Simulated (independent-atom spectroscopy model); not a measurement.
Simulated ion backscattering from a thin film (Rutherford cross sections with L'Ecuyer screening, mean atomic weights, no energy loss or resonances); ideal resolution, and atoms about as light as the ion give no peak. Conditions: 0.3 MeV ¹H ions, scattering angle 170°.

Question: Which composition gives this spectrum?

| energy (keV) | relative intensity |
| --- | --- |
| 225.4 | 0.20 |
| 258.7 | 2.0 |
| 293.4 | 100.0 |

In this model the signal per atom, relative to the largest, is 0.00982 for the peak at 225.4, 0.0340 for the peak at 258.7, 1.00 for the peak at 293.4.

A. Hf₃AlN
B. Hf₁₀Al₆N
C. Hf₁₀AlN₂
D. Hf₅Al₃N

Answer: D. Assignments: 225.4 N, 258.7 Al, 293.4 Hf. Intensity over signal per atom gives N 0.20/0.00982 ≈ 20, Al 2.0/0.0340 ≈ 60, Hf 100.0/1.00 ≈ 100, in the ratio 1 : 3 : 5.
